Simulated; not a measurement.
BaTe (started from an entry of an open crystallographic database), relaxed with r2SCAN, was run in a PAW code under altered settings. All numbers are computed, without spin polarisation but where a row says otherwise.

```xyz
2
Lattice="0.0000 3.5324 3.5324 3.5324 0.0000 3.5324 3.5324 3.5324 0.0000" Properties=species:S:1:pos:R:3 pbc="T T T"
Ba    0.0000    0.0000    0.0000
Te    3.5324    3.5324    3.5324
```

The base run's other keys:
```yaml
kpoints:
  mp_grid: { grid: [4, 4, 4] }
hamiltonian:
  xc: hse06
scf:
  occupations: { method: fixed }
  n_extra_bands: 4
```

It takes 13 iterations with 1759 plane waves at 420 eV and 8 k points, and leaves a mean stress of -0.22 GPa. The gap over this mesh is 2.346 eV.

Outcomes, with energy and stress as changes against the base:
```csv
setting,outcome,ΔF (meV/atom),Δ mean stress (GPa),gap on the mesh (eV),iterations
"PBE hybrid, exx coeff 0.2, unscreened",converged,–,0.0,2.725,13
"PBE hybrid, exx coeff 0.3, omega 0.3 1/Å",converged,–,0.0,2.280,14
"PBE hybrid, exx coeff 0.75, omega 0.2078 1/Å",converged,–,-0.5,3.869,17
"PBE hybrid, exx coeff 0.4, omega 0.5 1/Å",converged,–,0.0,2.115,13
basis.ecutrho_ratio: 1,"converged, warned",-25,+0.4,2.380,13
```
A dash marks a value that wasn't obtained or can't be compared. Stress is positive in compression.

- PBE hybrid, exx coeff 0.2, unscreened. That is 20 % exact exchange, at all ranges, against HSE06's 25 % screened at 0.208 1/Å. The mean stress moves by 0.0 GPa and the gap on the mesh by +0.378 eV (to 2.725). Totals of different functionals aren't comparable.
- PBE hybrid, exx coeff 0.75, omega 0.2078 1/Å. That is 75 % exact exchange, screened with ω = 0.2078 1/Å, against HSE06's 25 % screened at 0.208 1/Å. The mean stress moves by -0.5 GPa and the gap on the mesh by +1.523 eV (to 3.869). Totals of different functionals aren't comparable.
- PBE hybrid, exx coeff 0.4, omega 0.5 1/Å. That is 40 % exact exchange, screened with ω = 0.5 1/Å, against HSE06's 25 % screened at 0.208 1/Å. The mean stress moves by 0.0 GPa and the gap on the mesh by -0.232 eV (to 2.115). Totals of different functionals aren't comparable.
- basis.ecutrho_ratio: 1. The free energy moves by -25 meV an atom, the mean stress by +0.4 GPa and the gap on the mesh by +0.033 eV (to 2.380). Warned: cutoff below recommended.

Spin-orbit coupling is left out, which matters wherever the heavy atoms make up the band edges.

The program warns that its thresholds are loose for a hybrid's stress.

The meshes of the hybrids are coarse, so their gaps aren't converged to the digits shown.

Run times: 6 timed runs behind this (inputs of 2 atoms) took 9.3 to 13 s of wall time each (median 11 s), on 4 threads (processor not recorded). Of these: HSE06 single point, 11 s. Launch command: `dft run input.yaml --threads 4 --pin off --max-ram 3686MiB --backend cpu --events-out ev --progress --plain --runs-dir out`. The program was a development build.
